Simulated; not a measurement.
**Si: computed property card**

Si:
```xyz
4
Lattice="3.8165 0.0000 0.0000 -1.9083 3.3052 0.0000 0.0000 0.0000 6.3121" Properties=species:S:1:pos:R:3 pbc="T T T"
Si     0.0000     2.2035     0.3980
Si     1.9083     1.1017     5.9140
Si     1.9083     1.1017     3.5541
Si     0.0000     2.2035     2.7580
```

Space group P6_3/mmc (No. 194); conventional cell a = 3.817 Å, b = 3.817 Å, c = 6.312 Å, α = 90.00°, β = 90.00°, γ = 120.00°.

Method: PBE+D3(BJ) in a plane-wave PAW code. The cell and atoms are relaxed at this level. Other levels are named where they apply.

Cell and energy:

```yaml
volume_per_atom: 19.91 Å³
density: 2.34 g/cm³
```

Electronic structure:

```yaml
band_gap: 0.39 eV (indirect)
valence_band_maximum: at Γ
conduction_band_minimum: at M (3 equivalent valleys)
smallest_direct_gap_on_the_standard_path: 1.06 eV
```

Mechanics:

```yaml
Bulk modulus (Birch–Murnaghan fit): 90.0 GPa
Pressure derivative B′: 5.0
Elastic constants (relaxed ions, GPa): C11 = 189, C12 = 53.8, C13 = 37.2, C33 = 216, C44 = 48.4
mechanical_stability: stable (all eigenvalues of C positive)
hill_bulk_and_shear_moduli: 94.4 and 62.3 GPa
Young's modulus: 153 GPa
Poisson's ratio: 0.23
debye_temperature_from_the_elastic_constants: 627 K
```

The workflow started from a Materials Project entry (that database holds measured and hypothetical structures alike); the Crystallography Open Database copy checked does not list it. It is not the phase usual at ambient conditions (space group No. 227). The PBE+D3(BJ) relaxation kept the symmetry of its start; whether a distortion lowers the energy is not shown.

Potentials: the later of the program's two PAW sets.
